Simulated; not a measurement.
Phonons of a relaxed structure of Al by density-functional perturbation theory (low response-accuracy setting, no LO–TO term) at Γ and zone-boundary points with q components 0 or ½ of the primitive reciprocal vectors. All values below come from r2SCAN (plane waves to 500 eV, PAW, scalar-relativistic). Γ-centred k-mesh 20×20×20, Fermi–Dirac smearing 0.05 eV. The values are rounded to 5 cm⁻¹; in metals and narrow-gap cells they move by 10 % and more with mesh and smearing.

```yaml
crystal:
  lattice:
    - [0.00000, 1.99537, 1.99537]
    - [1.99537, 0.00000, 1.99537]
    - [1.99537, 1.99537, 0.00000]
  atoms:
    - { symbol: Al, position: [0.50000, 0.50000, 0.50000] }
```

Space group Fm-3m (No. 225), fcc (Cu type).

```tsv
q	wavenumbers (cm⁻¹; i marks imaginary)
Γ	0 (×3)
L (½, 0, 0)	160 (×2), 350
X (½, ½, 0)	220 (×2), 350
```

No instability shows at these points (nothing beyond 15i cm⁻¹, the threshold used here). Other wavevectors were not sampled, so this does not prove stability.

No spin polarisation in the result.
